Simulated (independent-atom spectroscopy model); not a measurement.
## Al₂O₃: calculated X-ray and electron spectroscopy data

Density 3.95 g/cm³ (nominal value); formula mass 102 g/mol; mass fractions Al 52.9 %, O 47.1 %.

**Photoelectron survey.** Simulated survey. Each area is atoms × Dirac-Hartree-Slater cross section × dipole angular factor (unpolarised light) × TPP-2M mean free path, with flat transmission and tabulated elemental binding energies, so there are no chemical shifts. The TPP-2M gap parameter is 8.8 eV. At this photon energy non-dipole terms are ignored and TPP-2M is extrapolated. Listed are full shells bound by more than 14 eV, with kinetic energy above 150 eV and area above 1 % of the strongest (a doublet is listed only if both partners pass the cuts on binding and kinetic energy, and then whole if its stronger partner passes 1 %); Auger lines and the 2s levels of N, O and F are left out, and shallow levels are bands in real solids.

Conditions: photon energy 9251.7 eV, 90° between source and analyser.

```csv
binding energy (eV),assignment,relative intensity
117.8,Al 2s,7.2
532.0,O 1s,22.1
1559.0,Al 1s,100.0
```

**Core-loss edges.** Simulated for a thin specimen: atoms × partial cross section (first Born approximation, Dirac-Hartree-Slater continuum), single scattering, no white lines or giant resonances. Listed are K, p, d and f edges from 35 to 3200 eV; where a pair is split by more than 0.35 of the window only the lower edge is given, and overlap of windows is ignored.

Conditions: 300 keV beam, collection semi-angle 20 mrad, window 100 eV.

```
edge (eV)  assignment  relative intensity  cross section (b)
       72     Al L2,3               100.0             115000
      532         O K                 2.1               1610
     1559        Al K                0.13                148
```

**X-ray fluorescence.** Calculated with the Sherman equation for a thick sample under monochromatic light: primary fluorescence only, ideal detector. Only a fixed set of main lines is modelled (Kα, Kβ; from Sc Lℓ, Lη, Lα, Lβ1-4,6,15, Lγ1-3; from Gd Mα and Mβ, which are rough), and Siegbahn partners within 80 eV are merged at their weighted mean. Lines under 1 keV or 0.3 % are left out.

Conditions: 12 keV photons, incidence 30°, take-off 60° from the surface.

```tsv
energy (keV)	assignment	relative intensity	depth (μm)
1.487	Al Kα1,2	100.0	2.2
1.554	Al Kβ1,3	1.5	2.5
```

The depth is the 1/e sampling depth of each line in this geometry.

**Electron mean free paths.** Computed with TPP-2M (inelastic) and free-atom Dirac partial waves (elastic, transport); the effective attenuation length for overlayers is L = λ(1 − 0.738 ω) with albedo ω = λ/(λ + λ_tr). The TPP-2M gap parameter is 8.8 eV. Both formulas are extrapolated above 2 keV.

TPP-2M valence count per formula unit: 24; free-electron plasmon energy 27.8 eV.

| energy (eV) | inelastic λ (nm) | elastic (nm) | transport (nm) | albedo | attenuation length (nm) |
| --- | --- | --- | --- | --- | --- |
| 200 | 0.882 | 0.350 | 1.04 | 0.458 | 0.584 |
| 279 | 1.05 | 0.430 | 1.60 | 0.396 | 0.743 |
| 300 | 1.10 | 0.450 | 1.76 | 0.384 | 0.785 |
| 500 | 1.52 | 0.630 | 3.58 | 0.298 | 1.19 |
| 1200 | 2.88 | 1.19 | 13.5 | 0.176 | 2.51 |
| 2000 | 4.30 | 1.78 | 30.7 | 0.123 | 3.91 |
| 6160 | 10.8 | 4.69 | 210 | 0.049 | 10.5 |
| 8000 | 13.5 | 5.94 | 332 | 0.039 | 13.1 |

**Electron-excited X-ray lines.** Line intensities are computed for a thin foil, without absorption or detector efficiency. Only a fixed set of main lines is modelled (Kα, Kβ; from Sc Lℓ, Lη, Lα, Lβ1-4,6,15, Lγ1-3; from Gd Mα and Mβ, which are rough), and Siegbahn partners within 80 eV are merged at their weighted mean. Lines under 0.5 % are left out.

Conditions: 60 keV beam, spectrum up to 10 keV.

```
energy (keV)  assignment  relative intensity
       0.525     O Kα1,2               100.0
       1.487    Al Kα1,2                99.9
       1.554    Al Kβ1,3                 1.3
```

**Photon attenuation.** Computed as the mass-weighted sum of elemental attenuation coefficients from the Elam tables.

```
hν (keV)  μ/ρ (cm²/g)  half-value layer (mm)  photo (%)  coherent (%)  incoherent (%)
    11.8        10.24                  0.171       95.6           3.2             1.2
   17.48        3.262                  0.538       89.9           5.8             4.3
      30       0.7750                   2.26       69.5          10.7            19.8
      40       0.4225                   4.15       51.0          12.2            36.8
    61.3       0.2316                   7.58       23.6          10.5            65.9
   140.5       0.1406                   12.5        2.7           3.7            93.7
     200       0.1230                   14.3        1.0           2.1            96.9
     300       0.1055                   16.6        0.3           1.1            98.6
     356      0.09865                   17.8        0.2           0.8            98.9
     499      0.08586                   20.4        0.1           0.5            99.4
```

**X-ray optical constants.** Computed refractive index n = 1 − δ + iβ (Henke tables, independent atoms, no near-edge structure). The attenuation length counts photoabsorption alone, and no critical angle is given where β exceeds 0.3 δ.

| hν (eV) | δ | β | attenuation length (μm) | critical angle (°) |
| --- | --- | --- | --- | --- |
| 77.6 | 3.484e-02 | 4.546e-02 | 0.0280 | – |
| 277 | 8.944e-03 | 2.775e-03 | 0.128 | – |
| 524.9 | 2.088e-03 | 3.058e-04 | 0.615 | 3.70 |
| 1486.7 | 3.235e-04 | 2.529e-05 | 2.62 | 1.46 |
| 1740 | 2.535e-04 | 4.902e-05 | 1.16 | 1.29 |
| 1830 | 2.342e-04 | 4.100e-05 | 1.31 | 1.24 |
| 4180 | 4.716e-05 | 1.893e-06 | 12.5 | 0.556 |
| 6930.3 | 1.699e-05 | 2.623e-07 | 54.3 | 0.334 |
| 17479.3 | 2.641e-06 | 6.384e-09 | 884 | 0.132 |
| 20200 | 1.976e-06 | 3.524e-09 | 1390 | 0.114 |

The total electron density is 1.17 per Å³.

**Electron mean free paths.** Computed with TPP-2M (inelastic) and free-atom Dirac partial waves (elastic, transport); the effective attenuation length for overlayers is L = λ(1 − 0.738 ω) with albedo ω = λ/(λ + λ_tr). The TPP-2M gap parameter is 8.8 eV. Both formulas are extrapolated above 2 keV.

TPP-2M valence count per formula unit: 24; free-electron plasmon energy 27.8 eV.

| energy (eV) | inelastic λ (nm) | elastic (nm) | transport (nm) | albedo | attenuation length (nm) |
| --- | --- | --- | --- | --- | --- |
| 241 | 0.969 | 0.393 | 1.33 | 0.422 | 0.667 |
| 300 | 1.10 | 0.450 | 1.76 | 0.384 | 0.785 |
| 1200 | 2.88 | 1.19 | 13.5 | 0.176 | 2.51 |
| 2000 | 4.30 | 1.78 | 30.7 | 0.123 | 3.91 |
| 3000 | 5.97 | 2.49 | 60.4 | 0.090 | 5.58 |
| 6390 | 11.2 | 4.85 | 224 | 0.048 | 10.8 |
| 8000 | 13.5 | 5.94 | 332 | 0.039 | 13.1 |
| 10000 | 16.3 | 7.27 | 492 | 0.032 | 16.0 |
